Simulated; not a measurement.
Task: Name crystals whose computed values (PBEsol in a plane-wave PAW code) fall in these windows: ε0 41 to 51; B₀ by P(V) fit (GPa) 120 to 150; highest Γ mode, no LO–TO term (cm⁻¹) 460 to 650.

Result: 

```csv
crystal,ε0,B₀ by P(V) fit (GPa),"highest Γ mode, no LO–TO term (cm⁻¹)"
"KNbO3, R3m (K on 3a, Nb on 3a, O on 9b)",44.3,132,568
```
Others may fit too.

Not the usual ambient phase: KNbO3, R3m (K on 3a, Nb on 3a, O on 9b). The cell was relaxed under the symmetry of its start. Rows with no word on spin ran without spin polarisation. Scalar-relativistic: spin–orbit coupling is off unless named, which matters more the heavier the elements.

Potentials: the later of the program's two PAW sets.
